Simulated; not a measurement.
MgAl$_{3}$N$_{3}$O:
```yaml
crystal:
  lattice:
    - [5.04493, 0.00000, 0.00000]
    - [0.00000, 3.15421, 0.00000]
    - [-0.01139, 0.00000, 5.49595]
  atoms:
    - { symbol: Mg, position: [0.48981, 0.00000, 0.33417] }
    - { symbol: Al, position: [0.01478, 0.50000, 0.15421] }
    - { symbol: O, position: [0.90525, 0.00000, 0.33432] }
    - { symbol: N, position: [0.37084, 0.50000, 0.15113] }
    - { symbol: Al, position: [0.48664, 0.50000, 0.83566] }
    - { symbol: Al, position: [0.00731, 0.00000, 0.67788] }
    - { symbol: N, position: [0.87237, 0.50000, 0.83096] }
    - { symbol: N, position: [0.37301, 0.00000, 0.68167] }
```

x, y and z are the axes in which the lattice vectors are written.

Give the proper piezoelectric stress tensor with relaxed ions from DFT-PBEsol with PAW potentials.

In C/m², rows x, y, z, Voigt columns; mesh uncertainty up to 0.01.
```
 1.57  -0.59  -0.63   0.00  -0.03   0.00
 0.00   0.00   0.00  -0.49   0.00  -0.40
 0.03  -0.36   0.46   0.00  -0.38   0.00
```

The elastic tensor of the same run (GPa):

```
 265  97.9  98.6   0.0   0.3   0.0
97.9   307   116   0.0  -1.9   0.0
98.6   116   291   0.0  -2.0   0.0
 0.0   0.0   0.0  84.3   0.0  -2.1
 0.3  -1.9  -2.0   0.0  82.6   0.0
 0.0   0.0   0.0  -2.1   0.0  87.0
```

Convert to strain constants d = e·S.

In pC/N:
```
 8.5  -3.2  -3.8   0.0  -0.5   0.0
 0.0   0.0   0.0  -5.9   0.0  -4.7
 0.0  -2.1   2.4   0.0  -4.6   0.0
```

Space group Pm. The start of the workflow was typed in or built on a structure type; neither database checked (COD, Materials Project) lists it. Its standing as an ambient phase is unchecked. Symmetry was held in the PBEsol relaxation; its stability against distortions is not shown here. Signs of piezoelectric constants follow the polarity of the cell as given.

Potentials: the earlier of the program's two PAW sets. The files were generated under PBE; for other functionals the program regenerates the frozen cores, and for LDA and PBEsol the local potential too.
